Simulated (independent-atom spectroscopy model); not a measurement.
**Angle-resolved photoemission from 16 nm InP on SiO₂**

Calculated: angle-resolved photoelectron peak ratio of a uniform film on a substrate, with effective attenuation lengths from TPP-2M inelastic mean free paths (nominal band gaps) corrected for elastic scattering by the single-scattering albedo, Dirac-Hartree-Slater cross sections, magic-angle geometry in the dipole approximation. Angles are from the surface normal. Film InP (4.44 g/cm³) on SiO₂ (2.2 g/cm³), photon energy 9251.7 eV, peaks In 2p3/2 (film) and Si 1s (substrate).

Attenuation lengths: 8.78 nm for the film peak in the film, 11.4 nm for the substrate peak in the film and 15.2 nm in the substrate.

The ratio is R = R∞·[1 − exp(−d/(L_f cos θ))]/exp(−d/(L_s cos θ)), with L_f and L_s the first two lengths and R∞ = 2.906 the ratio of the bulk signals, which holds the third.

```
emission angle (°)  film/substrate ratio
                 0                  9.90
                10                  10.2
                20                  11.1
                30                  12.9
                40                  16.4
                45                  19.5
                50                  24.2
                55                  32.1
```
